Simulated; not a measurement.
Computed with an electronic-structure code, DFT PBE, scalar-relativistic, plane waves, PAW, and for the lanthanide a 4f-in-core norm-conserving potential. Settings of the last relaxation (22-atom cell): 630 eV, 4×4×4 k points, Gaussian smearing of 0.02 eV, no spin polarisation.

Formation energies are uncorrected and count from the elements' standard states at the same level.

Question: Propose a candidate for a triclinic wide-gap insulator that holds Dy and 3 more elements, with a gap near 4.2 eV, a formation energy near −2.92 eV/atom and a density near 2.9 g/cm³, in a cell of 22 atoms. Its symmetry should be P1 (No. 1).

Answer: DyAgB4F16, space group P1 (No. 1). Dy has 8 F at 2.18–2.42 Å and 2 B at 2.99–3.01 Å; Ag has 5 F at 2.42–2.58 Å; around B on its first site lie 1 F at 1.35 Å, 3 F at 1.44–1.45 Å and 1 Dy at 3.01 Å; F on its first site has 1 B at 1.44 Å, 3 F at 2.31–2.34 Å and 1 Dy at 2.34 Å; 18 more sites not described.

```cif
data_structure
_symmetry_space_group_name_H-M 'P1'
_symmetry_Int_Tables_number 1
_cell_length_a 5.4069
_cell_length_b 6.8757
_cell_length_c 9.5195
_cell_angle_alpha 99.018
_cell_angle_beta 92.702
_cell_angle_gamma 90.068
_cell_volume 349.12
loop_
_atom_site_label
_atom_site_type_symbol
_atom_site_symmetry_multiplicity
_atom_site_Wyckoff_symbol
_atom_site_fract_x
_atom_site_fract_y
_atom_site_fract_z
_atom_site_occupancy
Dy1 Dy 1 a 0.48074 0.97248 0.47238 1
Ag1 Ag 1 a 0.99692 0.03753 0.98684 1
B1 B 1 a 0.01881 0.78487 0.31959 1
B2 B 1 a 0.44822 0.77312 0.79930 1
B3 B 1 a 0.52663 0.18653 0.22481 1
B4 B 1 a 0.00514 0.26118 0.66272 1
F1 F 1 a 0.80326 0.75937 0.39809 1
F2 F 1 a 0.08219 0.99270 0.35012 1
F3 F 1 a 0.98414 0.71942 0.17896 1
F4 F 1 a 0.22838 0.69761 0.38449 1
F5 F 1 a 0.52386 0.58987 0.81522 1
F6 F 1 a 0.19267 0.80215 0.81155 1
F7 F 1 a 0.57907 0.92577 0.88755 1
F8 F 1 a 0.49837 0.80158 0.64733 1
F9 F 1 a 0.74519 0.24580 0.17645 1
F10 F 1 a 0.53282 0.97360 0.22928 1
F11 F 1 a 0.50733 0.26184 0.37648 1
F12 F 1 a 0.31953 0.23356 0.14835 1
F13 F 1 a 0.99557 0.42522 0.60200 1
F14 F 1 a 0.80189 0.12328 0.59928 1
F15 F 1 a 0.99581 0.28321 0.80764 1
F16 F 1 a 0.23345 0.14929 0.62158 1
```

* Volume per atom: 15.9 Å³
* Density: 2.9 g/cm³
* Energy over the elements: −2.916 eV/atom
* Gap on the 4×4×4 mesh of the 22-atom cell: 4.15 eV

The cell was found from a structure generator's guess, not taken from experiment. Other answers may fit too; this one was computed.

Weakly bound directions are ill-defined at this level, which has no dispersion term. Kohn–Sham gaps at this level usually fall short of measured ones. A later test with randomly moved atoms came back to the same energy, though modes that don't fit the test's cell weren't probed.

The lanthanide is trivalent by construction, without f bands, f moments or other valences. The reference runs of the other elements, and any phases without the lanthanide, used 420 eV, which shifts energies against them by under 10 meV/atom. The lanthanide's reference is the lowest of its hcp, dhcp and fcc cells.

Wall-clock times with 22 atoms in the input, where recorded: PBE single point, 10 s; PBE cell relaxation, 39 s. They ran on 8 threads of Intel Xeon 6975P-C (Granite Rapids). Launch command: `dft run input.yaml --threads 8 --pin off --max-ram 28672MiB --backend cpu --events-out ev --progress --plain --runs-dir out`. Each time covers all that its run computed. The hosts were shared with other jobs. The program was a development build.
